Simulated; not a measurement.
Crystals of one structure type (rock salt) and one family of elements, relaxed and computed with an electronic-structure code at the PBEsol level (PAW).

```json
[
 {"crystal": "CaO", "V (Å³/atom)": "13.54", "gap (eV)": "3.54"},
 {"crystal": "BaO", "V (Å³/atom)": "20.68", "gap (eV)": "1.84"},
 {"crystal": "CaS", "V (Å³/atom)": "22.34", "gap (eV)": "?"},
 {"crystal": "CaSe", "V (Å³/atom)": "25.26", "gap (eV)": "1.88"},
 {"crystal": "BaS", "V (Å³/atom)": "31.73", "gap (eV)": "2.04"},
 {"crystal": "SrTe", "V (Å³/atom)": "36.05", "gap (eV)": "1.57"},
 {"crystal": "BaTe", "V (Å³/atom)": "41.81", "gap (eV)": "1.46"}
]
```

Problem. Fit a straight line to E_g against V and predict the withheld value.

Solution. Least squares on the 6 shown rows: E_g = -0.059 × V + (3.718), with a scatter of 0.41. For CaS this gives 2.40. The run itself gave 2.16, within the scatter.

All cells were relaxed under the symmetry of their starts (and spin orders); stability against distortions was not tested throughout. Spin–orbit coupling is left out wherever it is not named.

Potentials: the later of the program's two PAW sets.
